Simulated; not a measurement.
The relaxed structure here is a generated cell of Co: the first start was made by placing the elements on the sites of a structure type, and the end was not matched to a known phase here, so it may be hypothetical. Known forms of Co include space group No. 194.

One stationary structure of Co. Space group Ia-3 (No. 206), AFLOW prototype A_cI16_206_c (as in Si). Method: r2SCAN (plane waves to 500 eV, PAW, scalar-relativistic).

```cif
data_Co16
_chemical_formula_sum 'Co16'
_space_group_name_H-M_alt 'Ia-3'
_space_group_IT_number 206
_space_group_name_Hall '-I 2b 2c 3'
_cell_length_a 6.06934
_cell_length_b 6.06934
_cell_length_c 6.06934
_cell_angle_alpha 90.000
_cell_angle_beta 90.000
_cell_angle_gamma 90.000
loop_
_atom_site_label
_atom_site_type_symbol
_atom_site_symmetry_multiplicity
_atom_site_Wyckoff_symbol
_atom_site_fract_x
_atom_site_fract_y
_atom_site_fract_z
_atom_site_occupancy
Co1 Co 16 c 0.14337 0.14337 0.14337 1
```
(The calculation used a cell of 8 atoms; values per cell refer to that cell.)

```json
{
 "volume_per_atom": "13.97 Å³",
 "band_gap": "zero (metallic)",
 "Density of states at the Fermi level": "about 0.79 states/eV/atom (0.05 eV Fermi–Dirac broadening, 11×11×11 k-mesh)",
 "magnetic_moment": "net 1.93 μB/atom, ferromagnetic",
 "shortest_distances": "Co–Co 2.17 Å",
 "k-mesh": "11×11×11"
}
```

Spin state reached: ferromagnetic (net 1.93 μB/atom), from parallel starting moments; other spin orders were not run from this start. r2SCAN tends to overstate moments in metals.

The run could not lose the symmetry of its start: the end is stationary, and may be a saddle point rather than a minimum.
